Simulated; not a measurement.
According to the unnamed program at the PBEsol level (PAW), SrTiO3 in the tetragonal phase (I4/mcm; Sr on 4b, Ti on 4c, O on 8h, O on 4a) relaxes to a = 5.487 Å, c = 7.808 Å. Ti has 6 nearest neighbours from 1.95 Å (octahedral). Against the elements it lies at -3.22 eV/atom, with no fitted shifts.

The Kohn–Sham gap is 1.97 eV (smallest direct gap 1.98 eV). The valence maximum lies on the Γ–X line, 27 % of the way from Γ and the conduction minimum at Γ. HSE06 on the same cell gives 3.47 eV. Gap from PBEsol with spin–orbit coupling: 1.96 eV.

An equation-of-state fit gives a bulk modulus of 182 GPa. Perturbation theory gives ε∞ = 6.31 (xx = yy), 6.35 (zz). Born charges are Sr +2.54, Ti +7.27, O -3.27 to -3.26 e. Without the LO–TO term the highest mode at Γ lies at 820 cm⁻¹.

The first step of the workflow began from a Materials Project structure, measured or hypothetical; the Crystallography Open Database files this formula in space group No. 140, but the cells were not matched. It is not the phase usual at ambient conditions (space group No. 221). The PBEsol relaxation kept the symmetry of its start. At this level the phase is dynamically unstable (imaginary phonons). No spin polarisation was allowed. The references are the lowest solids computed at this level, not always the standard phases (solids in place of the gases). Scalar-relativistic: spin–orbit coupling is off unless named, which matters more the heavier the elements.

Potentials: the later of the program's two PAW sets.
